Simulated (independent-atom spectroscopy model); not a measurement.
Calculated: specular X-ray reflectivity by Parratt recursion with Névot-Croce roughness and Henke factors; no beam divergence or background; θ is the grazing angle of incidence, not 2θ. Photon energy 10000 eV (λ = 1.2398 Å).

Task: A film of SrTiO₃ lies on Si (density 2.33 g/cm³, roughness 0.38 nm). What thickness, density and surface roughness give this curve?

(θ (°), log₁₀ R): (0.090, -0.01), (0.130, -0.02), (0.170, -0.03), (0.210, -0.10), (0.250, -0.40), (0.290, -1.51), (0.330, -1.55), (0.370, -1.52), (0.410, -1.99), (0.450, -2.74), (0.490, -2.39), (0.530, -2.30), (0.570, -2.61), (0.610, -3.28), (0.650, -3.17), (0.690, -2.90), (0.730, -3.00), (0.770, -3.47), (0.810, -3.94), (0.850, -3.51), (0.890, -3.39), (0.930, -3.61), (0.970, -4.20), (1.010, -4.25), (1.050, -3.86), (1.090, -3.85), (1.130, -4.18), (1.170, -4.81), (1.210, -4.50), (1.250, -4.21), (1.290, -4.29), (1.330, -4.73), (1.370, -5.24), (1.410, -4.75), (1.450, -4.57), (1.490, -4.73), (1.530, -5.29), (1.570, -5.52), (1.610, -5.03), (1.650, -4.93), (1.690, -5.18), (1.730, -5.85), (1.770, -5.73), (1.810, -5.32), (1.850, -5.31), (1.890, -5.66), (1.930, -6.40), (1.970, -5.95), (2.010, -5.63), (2.050, -5.70), (2.090, -6.15), (2.130, -6.83), (2.170, -6.18), (2.210, -5.96), (2.250, -6.11), (2.290, -6.70), (2.330, -7.10), (2.370, -6.45), (2.410, -6.31), (2.450, -6.54)

Result: The curve was made with thickness 18.5 nm, density 4.36 g/cm³ and roughness 0.43 nm. In a fit the fringe spacing fixes the thickness, the fringe contrast, and the critical angle where the film's is the higher one, the density, and the decay at high angle the roughness. Three successive clear minima on this grid, from 1.93° to 2.33°, give λ/(2Δsin θ) ≈ 18 nm without a refraction correction.
